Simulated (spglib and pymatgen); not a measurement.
Consider the following.

```
CELL_PARAMETERS angstrom
      4.43071     0.00000     0.00000
     -2.21535     3.83711     0.00000
      0.00000     0.00000     9.74559
ATOMIC_POSITIONS crystal
  Hg 0.24155 0.00000 0.66667
  Hg 0.00000 0.24155 0.33333
  Hg 0.75845 0.75845 0.00000
  S  0.54349 0.00000 0.16667
  S  0.00000 0.54349 0.83333
  S  0.45651 0.45651 0.50000
```

Problem. Determine the space group and list the independent atoms.

Solution. Trigonal, point group 32, Pearson symbol hP6; the primitive cell holds 6 atoms. Sites, in one of the equivalent choices of origin:

Space group P3₂21 (No. 154); a = 4.4307 Å, b = 4.4307 Å, c = 9.7456 Å, α = 90.00°, β = 90.00°, γ = 120.00°

```
atom  site  symmetry       x       y       z
----  ----  --------  ------  ------  ------
Hg      3a       .2.  0.7585  0.7585  0.0000
S       3b       .2.  0.4565  0.4565  0.5000
```

Coordinates from mp-9252 of the Materials Project (computed, not measured). Analysis: spglib and pymatgen, 0.01 Å.
